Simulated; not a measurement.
Input:

Eu:
```cif
data_Eu2
_chemical_formula_sum 'Eu2'
_space_group_name_H-M_alt 'P 1'
_space_group_IT_number 1
_cell_length_a 3.79653
_cell_length_b 3.79653
_cell_length_c 6.09851
_cell_angle_alpha 90.000
_cell_angle_beta 90.000
_cell_angle_gamma 120.000
loop_
_space_group_symop_operation_xyz
  'x, y, z'
loop_
_atom_site_label
_atom_site_type_symbol
_atom_site_fract_x
_atom_site_fract_y
_atom_site_fract_z
_atom_site_occupancy
Eu1 Eu 0.66667 0.33333 0.25000 1
Eu2 Eu 0.33333 0.66667 0.75000 1
```
The run is spin-polarised.

This is the PBEsol-relaxed structure.

Problem. All from the unnamed program at the PBEsol level (PAW), unless another level is named. Give the magnetic order.

Solution. ferromagnetic.

Space group P6_3/mmc. The first step of the workflow began from a Materials Project structure, measured or hypothetical; the Crystallography Open Database copy checked does not list it. It is not the phase usual at ambient conditions (space group No. 229). The PBEsol relaxation kept the symmetry of its start; its stability against distortions is not shown here. Magnetic state: ferromagnetic, chosen from 5 collinear starts compared on coarse meshes (ties went to the first, and starts can fall back to one state), not a proven ground state. Caveat: open 4f shells can settle in a state that is not the lowest. No Hubbard U is applied. Spin–orbit coupling is left out wherever it is not named.

Potentials: the later of the program's two PAW sets.
